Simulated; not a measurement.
Input:

Input:
```yaml
crystal:
  lattice:
    - [0.0, 1.7347590355, 1.7347590355]
    - [1.7347590355, 0.0, 1.7347590355]
    - [1.7347590355, 1.7347590355, 0.0]
  atoms:
    - { symbol: Ni, position: [0.0, 0.0, 0.0], spin: 0.79 }
kpoints:
  mp_grid: { grid: [20, 20, 20] }
  band_path:
    path:
      - [[0.0, 0.0, 0.0], [0.5, 0.0, 0.5], [0.625, 0.25, 0.625]]  # Γ-X-U
      - [[0.375, 0.375, 0.75], [0.0, 0.0, 0.0], [0.5, 0.5, 0.5], [0.5, 0.25, 0.75], [0.5, 0.0, 0.5]]  # K-Γ-L-W-X
    npoints: 18
hamiltonian:
  xc: r2scan
  dispersion: d4
  pseudopotentials: { paw: { folder: ./paw }, kind: paw }
magnetization: { spin_polarized: true }
scf:
  n_extra_bands: 9
  convergence: { dr2_threshold: 0.0000000001 }
  occupations: { method: gaussian, width: 0.1 }
checkpoint: { write: metal.run }
output:
  forces: true
  stress: true
  eigenvalues: true
  cutoff_correction: 700 eV
  dos:
    e_range: [-15.0, 12.0]
    de: 0.05
    nscf_kmesh: { grid: [31, 31, 31] }
    projected: { site_lists: { cell: [Ni] } }
```

Output (shortened):

```
Pseudopotential: Ni, paw, valence charge 18
Functional definition: r2SCAN
Crystal: 1 atoms, lattice volume = 10.441 Å³
Basis set: ecut = 500 eV, 283 PW (Γ), exchange–correlation on 72×72×72 points (64 copies of the dense FFT grid, shifted against one another)
Bands: 18, of which v1, the nominal top of the filled ones, is band 9 counted from 1 (8 counted from 0)
Symmetry: 48 space group operations
Space group: Fm-3m (ITA 225), of the structure as read, at distance tolerance 2.2e-5 Å
k-points: 256 of 8000
Starting moments: Σ|m| = 0.79 μB on 1 of 1 site
iter 1 solved again at ethr=2.76e-3 eV; its pass at ethr=3.10e-3 eV (dr2=4.98e-1 eV) is discarded
SCF iter   1: F=—  HF=-5844.646255 eV  |F-HF|=—  |Δ(HF+E_count)|=         —  Δρ=7.51e-2 (↑9.58e-3 ↓7.51e-2)  dr2=3.46e-1  dr2_τ=6.45e-3  dr2_m=1.44e-1  M=0.842 μB ∫|m|=0.912 μB  β_m=1.00  ethr=2.76e-3  ⟨swp⟩=3.1  Hψ=63983  notcnv=0
Mixer restart at iter 1: flushing history
preconditioner: auto → none
SCF iter   2: F=—  HF=-5844.607748 eV  |F-HF|=—  |Δ(HF+E_count)|=   3.85e-2  Δρ=2.28e-2 (↑2.05e-2 ↓2.28e-2)  dr2=7.66e-2  dr2_τ=9.82e-4  dr2_m=1.02e-3  M=0.796 μB ∫|m|=0.923 μB  β_m=1.00  ethr=1.92e-3  ⟨swp⟩=3.8  Hψ=21931  notcnv=0  defer=294  κ⁻¹=1.0e0(r=1)
SCF iter   3: F=—  HF=-5844.908156 eV  |F-HF|=—  |Δ(HF+E_count)|=         —  Δρ=1.48e-2 (↑1.48e-2 ↓8.21e-3)  dr2=9.69e-3  dr2_τ=1.74e-4  dr2_m=5.38e-3  M=0.826 μB ∫|m|=0.973 μB  β_m=1.00  ethr=4.26e-4  ⟨swp⟩=2.5  Hψ=16560  notcnv=0  defer=1699
Mixer restart at iter 3: flushing history
SCF iter   4: F=—  HF=-5845.119424 eV  |F-HF|=—  |Δ(HF+E_count)|=   2.11e-1  Δρ=1.04e-2 (↑7.02e-3 ↓1.04e-2)  dr2=1.16e-2  dr2_τ=1.29e-4  dr2_m=3.39e-4  M=0.809 μB ∫|m|=0.969 μB  β_m=1.00  ethr=5.38e-5  ⟨swp⟩=2.5  Hψ=16323  notcnv=0  defer=1716  κ⁻¹=1.0e0(r=1)
SCF iter   5: F=—  HF=-5845.219087 eV  |F-HF|=—  |Δ(HF+E_count)|=   9.97e-2  Δρ=9.33e-3 (↑5.72e-3 ↓9.33e-3)  dr2=9.42e-3  dr2_τ=1.16e-4  dr2_m=3.73e-4  M=0.799 μB ∫|m|=0.963 μB  β_m=1.00  ethr=5.38e-5  ⟨swp⟩=2.5  Hψ=13209  notcnv=0  defer=1716  κ⁻¹=2.2e-2(r=2)…
SCF iter   6: F=—  HF=-5845.452991 eV  |F-HF|=—  |Δ(HF+E_count)|=   2.34e-1  Δρ=2.82e-3 (↑2.82e-3 ↓2.72e-3)  dr2=2.34e-3  dr2_τ=1.15e-5  dr2_m=7.87e-5  M=0.753 μB ∫|m|=0.921 μB  β_m=1.00  ethr=5.24e-5  ⟨swp⟩=2.9  Hψ=18306  notcnv=0  defer=1716  κ⁻¹=1.2e-3(r=3)…
SCF iter   7: F=—  HF=-5845.448052 eV  |F-HF|=—  |Δ(HF+E_count)|=   4.94e-3  Δρ=2.26e-3 (↑1.69e-3 ↓2.26e-3)  dr2=7.42e-4  dr2_τ=8.85e-6  dr2_m=3.14e-5  M=0.746 μB ∫|m|=0.912 μB  β_m=1.00  ethr=1.30e-5  ⟨swp⟩=1.3  Hψ=13229  notcnv=0  defer=1715  κ⁻¹=1.1e-3(r=4)…
SCF iter   8: F=—  HF=-5845.453599 eV  |F-HF|=—  |Δ(HF+E_count)|=   5.55e-3  Δρ=1.48e-3 (↑4.28e-4 ↓1.48e-3)  dr2=1.26e-4  dr2_τ=1.16e-6  dr2_m=6.41e-5  M=0.752 μB ∫|m|=0.912 μB  β_m=1.00  ethr=4.12e-6  ⟨swp⟩=2.0  Hψ=16536  notcnv=0  defer=1718  κ⁻¹=3.1e-4(r=5)…
SCF iter  19: F=-5845.454795 eV  HF=-5845.454795 eV  |F-HF|=1.18e-11  |Δ(HF+E_count)|=  3.00e-11  Δρ=4.10e-7 (↑1.19e-7 ↓4.10e-7)  dr2=1.58e-11  dr2_τ=2.28e-14  dr2_m=2.33e-12  M=0.745 μB ∫|m|=0.906 μB  ethr=1.00e-12  ⟨swp⟩=7.5  Hψ=40689  notcnv=0
SCF 1 converged in 19 iterations: F = -5845.454795 eV  dr2 = 1.58e-11
Stability not checked (another_mixer)
NSCF: frozen V_eff on 110 k-points
NSCF: frozen V_eff on 816 k-points
SCF converged after 19 iterations
Magnetization: 0.7454 μB (9.3727 up, 8.6273 down)
Absolute magnetization: 0.9077 μB (∫|ρ↑−ρ↓|, with the PAW one-centre terms)
Spin contamination: 0.0193 ħ² per cell (⟨S²⟩ above its minimum at these occupations)
Per-site moments (μB) at R_I (Å): [(0.8103238215517046, 1.0119943991245148)]
Free energy (F): -5845.454795 eV
Harris-Foulkes:  -5845.454795 eV  (|F-HF|=1.18e-11)
Internal energy: -5845.448336 eV  (E = F + TS)
E sigma→0 (E₀):  -5845.451566 eV
Entropy (-TS):   -0.006459 eV (-6.459 meV/atom)
Estimated correction to a cutoff of 700 eV: -0.001886 eV
Fermi energy:    18.836437 eV
--- Per-component energies (eV) ---
  E_band       = -299.434482
  E_kinetic    = 339.674245
  E_local      = -2674.049830  (includes V_loc(G=0)·N_el)
  E_nonlocal   = -113.528929
  E_hartree    = 1464.223613
  E_xc         = -109.150860
  E_vxc        = -160.983111  (∫ρ·V_xc dr)
  E_paw        = -1669.507097  (= ΣΔE_a)
  E_vpaw       = -629.843223  (= ΣTr[D̂ρ^β])
  E_aug_tail   = 0.000513  (compensation charges beyond the density's cutoff)
  E_vtau       = 10.848933  (kinetic-family band-sum trace: ∫τ·v_τ [+ j·A + Jᵃ·Aᵃ] dr)
  E_ewald      = -3082.647995
  E_disp       = -0.161929  (pairwise vdW)
  E_core_change = -0.300067  (= ΣΔE_core)
  E_smearing   = -0.006459  (= −TS)
  E_closure    = 0.000000  (closes the sum)
  Σ components = -5845.454795   (vs F -5845.454795, Δ=0.00e0)
  [band-id]    e_kinetic+e_local+e_nonlocal+2·e_hartree+e_vxc+e_vpaw+e_augmentation_tail+e_vtau = -299.434175   (vs E_band -299.434482, Δ=3.07e-4)
--- Forces (eV/Å), atoms counted from 1 ---
  atom   1  Ni     0.00000000     0.00000000     0.00000000
  max |Σ_I F_I| component: 0.0 eV/Å
--- Stress (GPa, compression-positive) ---
       -0.002639       0.000000       0.000000
        0.000000      -0.002639       0.000000
        0.000000       0.000000      -0.002639
  P = ⅓ Tr σ = -0.0026 GPa (-0.026 kbar)
--- Band table (eV; the first three rows and the last of 512) ---
  k-point 0 ↑: bands = ["-89.0458", "-47.7788", "-47.7788", "-47.7788", "8.9978", "15.7214", "15.7214", "15.7214", "17.1008", "17.1008", "43.4383", "47.9410", "47.9410", "47.9410", "50.5155", "50.5155", "50.5155", "53.9976"]
  k-point 1 ↑: bands = ["-89.0449", "-47.7852", "-47.7797", "-47.7797", "9.1027", "15.6945", "15.7452", "15.7452", "17.0905", "17.0905", "43.1456", "46.4292", "47.6445", "47.6445", "50.9276", "50.9276", "51.5233", "54.8349"]
  k-point 2 ↑: bands = ["-89.0421", "-47.8037", "-47.7823", "-47.7823", "9.4135", "15.6203", "15.8102", "15.8102", "17.0658", "17.0658", "41.7424", "45.0011", "47.0647", "47.0647", "51.7921", "51.7921", "51.9377", "57.4116"]
  k-point 255 ↓: bands = ["-87.6293", "-46.6150", "-46.6150", "-46.5377", "14.8666", "16.1122", "16.1122", "17.7794", "19.4306", "27.0909", "27.0909", "29.3819", "30.9519", "50.7225", "50.7225", "53.6210", "58.8865", "70.9523"]
```

Cost: around 50 core-seconds (rough) on shared cores.

The cell was relaxed with r²SCAN+D4 under the symmetry of its start. Spin order of the final state: ferromagnetic, chosen from 3 collinear starts compared on coarse meshes (ties went to the first, and starts can fall back to one state), not a proven ground state. Textbook magnetic order: ferromagnetic. Other orbital occupations within this spin state were not tried. For itinerant 3d metals, meta-GGAs of the SCAN family and hybrids are commonly reported to give too large moments. The pairwise dispersion correction was not fitted to metals.

Potentials: the earlier of the program's two PAW sets. The files were generated under PBE; for other functionals the program regenerates the frozen cores, and for LDA and PBEsol the local potential too.

The program is a plane-wave DFT code.
